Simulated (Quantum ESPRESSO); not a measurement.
```
Na2O3S
1.0
    5.52276     0.00000     0.00000
   -2.76138     4.78285     0.00000
    0.00000     0.00000     6.19935
Na S O
4 2 6
Cartesian
  0.00000   3.18857   4.12802
  2.76138   1.59429   2.07133
  0.00000   0.00000   3.09967
  0.00000   0.00000   0.00000
  0.00000   3.18857   1.02202
  2.76138   1.59429   5.17733
  3.74476   0.57761   4.55522
 -0.98339   4.20524   1.64413
  3.15015   2.95426   4.55522
 -0.38878   1.82860   1.64413
  1.38922   1.25099   4.55522
  1.37215   3.53187   1.64413
```
The geometry is a computed Materials Project entry, not a measured one. It is Na2SO3 in P-3; whether this form has been observed was not checked. Stability against distortions was not tested.

A lattice sum over point charges, one formal value an element (Na +1, S +4, O -2), with no Sternheimer factor, costs far less than a self-consistent run. Taken along the main axis of each site's self-consistent tensor, it gives:

| site | V along that axis, point charges (a.u.) |
|---|---|
| Na1 (atoms 1, 2) | 0.062 |
| Na3 (atom 4) | -0.072 |
| S (atoms 5, 6) | 0.111 |
| O (atoms 7, 8, 9, 10, 11, 12) | 0.274 |

### Question
How do the values of PBE PAW (JTH datasets; density from pw.x of a modified build of Quantum ESPRESSO, gradients reconstructed from it by a script) compare?

### Answer
| site | Vzz, PAW (a.u.) | PAW over point charges |
|---|---|---|
| Na1 | 0.060 | 1.0 |
| Na3 | -0.041 | 0.6 |
| S | -1.991 | -18 |
| O | 1.248 | 4.5 |
Along that axis the sign differs on S.  Cores are frozen. Against all-electron runs on small test molecules, this scheme's |Vzz| missed by −3 % on S, −2 to +6 % on O. Na had no test against all-electron runs.
